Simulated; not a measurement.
Monolayer Mo2CO2 (M2XT2 MXene (fcc sites)-type, P-3m1 in the vacuum cell, 5 atoms) under equal strain ε along x and y, atoms relaxed, r²SCAN+D4 in a plane-wave PAW code. Strained cells keep size and symmetry, so buckling is not allowed; words on stability below refer to the unstrained layer.

| ε (%) | tension xx (N/m) |
|---|---|
| -4 | -2.75 |
| -2 | ? |
| 0 | 0.00 |
| 2 | 7.65 |
| 4 | 13.92 |

**Question.** Fit the shown tensions and predict the withheld one.

**Answer.** A parabola gives σ = 0.91 + 216.0ε + (3016)ε² N/m, whose slope estimates C11 + C12. At ε = -0.02 that is -2.20 N/m. The run itself gave -8.48 N/m.

The layer was typed in or built on a layer type; whether it exists free-standing was not checked. Symmetry was held in the r²SCAN+D4 relaxation; its stability against distortions is not shown here. No spin polarisation was allowed. No Hubbard U is applied.

Potentials: the later of the program's two PAW sets.
